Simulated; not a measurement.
CdH2O2:
```cif
data_H2CdO2
_chemical_formula_sum 'Cd1 H2 O2'
_space_group_name_H-M_alt 'P 1'
_space_group_IT_number 1
_cell_length_a 3.50621
_cell_length_b 3.50621
_cell_length_c 4.59857
_cell_angle_alpha 90.000
_cell_angle_beta 90.000
_cell_angle_gamma 120.000
loop_
_space_group_symop_operation_xyz
  'x, y, z'
loop_
_atom_site_label
_atom_site_type_symbol
_atom_site_fract_x
_atom_site_fract_y
_atom_site_fract_z
_atom_site_occupancy
Cd1 Cd 0.00000 0.00000 0.00000 1
H1 H 0.66667 0.33333 0.55014 1
H2 H 0.33333 0.66667 0.44986 1
O1 O 0.66667 0.33333 0.75981 1
O2 O 0.33333 0.66667 0.24019 1
```

Relaxed with r²SCAN+D4 (plane waves, PAW). Indices refer to the conventional cell of P-3m1, a = 3.506 Å, b = 3.506 Å, c = 4.599 Å, α = 90.00°, β = 90.00°, γ = 120.00°.

Question: Simulate the powder diffraction pattern (Cu Kα, λ = 1.54184 Å; lines above 1 %) up to 2θ = 90°.

Answer: Simulated powder pattern, Cu Kα, λ = 1.54184 Å (kinematic, ideal powder, no thermal factors, no anomalous dispersion; the 30 strongest lines at most, above 1 %, up to 2θ = 90°):

```tsv
2θ (°)	d (Å)	I/Imax (%)	hkl
19.30	4.599	70	(0001)
29.42	3.036	53	(1 0 -1 0)
35.43	2.534	100	(0 1 -1 1)+(1 0 -1 1)
39.18	2.299	6.4	(0002)
49.74	1.833	43	(0 1 -1 2)+(1 0 -1 2)
52.18	1.753	24	(1 1 -2 0)
56.15	1.638	23	(1 1 -2 1)
60.39	1.533	2.8	(0003)
61.03	1.518	6.9	(2 0 -2 0)
64.65	1.442	16	(2 0 -2 1)+(0 2 -2 1)
67.14	1.394	8.3	(1 1 -2 2)
68.58	1.368	14	(1 0 -1 3)+(0 1 -1 3)
74.96	1.267	12	(2 0 -2 2)+(0 2 -2 2)
83.84	1.154	6.6	(1 1 -2 3)
84.22	1.150	1.7	(0004)
84.40	1.148	5.7	(2 1 -3 0)
87.63	1.114	13	(1 2 -3 1)+(2 1 -3 1)
```

The first step of the workflow began from a Materials Project structure, measured or hypothetical; the Crystallography Open Database copy checked does not list it. Whether it is the stable phase at ambient conditions was not checked. Symmetry was held in the r²SCAN+D4 relaxation; its stability against distortions is not shown here.

Potentials: the later of the program's two PAW sets.
